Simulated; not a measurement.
Al$_{2}$Au:
```cif
data_Al8Au4
_chemical_formula_sum 'Al8 Au4'
_space_group_name_H-M_alt 'Fm-3m'
_space_group_IT_number 225
_space_group_name_Hall '-F 4 2 3'
_cell_length_a 5.95553
_cell_length_b 5.95553
_cell_length_c 5.95553
_cell_angle_alpha 90.000
_cell_angle_beta 90.000
_cell_angle_gamma 90.000
loop_
_atom_site_label
_atom_site_type_symbol
_atom_site_symmetry_multiplicity
_atom_site_Wyckoff_symbol
_atom_site_fract_x
_atom_site_fract_y
_atom_site_fract_z
_atom_site_occupancy
Al1 Al 8 c 0.25000 0.25000 0.25000 1
Au1 Au 4 a 0.00000 0.00000 0.00000 1
```
(The calculation used a cell of 3 atoms; values per cell refer to that cell.)

Relaxed with LDA.

Q: Decompose the optical modes at the zone centre into irreducible representations, and say which are infrared and Raman allowed.

A: Point group m-3m: Γ_opt = T1u + T2g. Infrared: T1u. Raman: T2g.

Q: Assign frequencies (DFPT, LDA in a plane-wave PAW code).

A: T1u 234, T2g 268 cm⁻¹.

The cell was relaxed with LDA under the symmetry of its start. As this level gives no gap, phonon frequencies hold no LO–TO term and depend on the k-mesh and smearing (Fermi–Dirac, 0.1 eV here). Scalar-relativistic: spin–orbit coupling is off unless named, which matters more the heavier the elements.

Potentials: the earlier of the program's two PAW sets. The files were generated under PBE; for other functionals the program regenerates the frozen cores, and for LDA and PBEsol the local potential too.
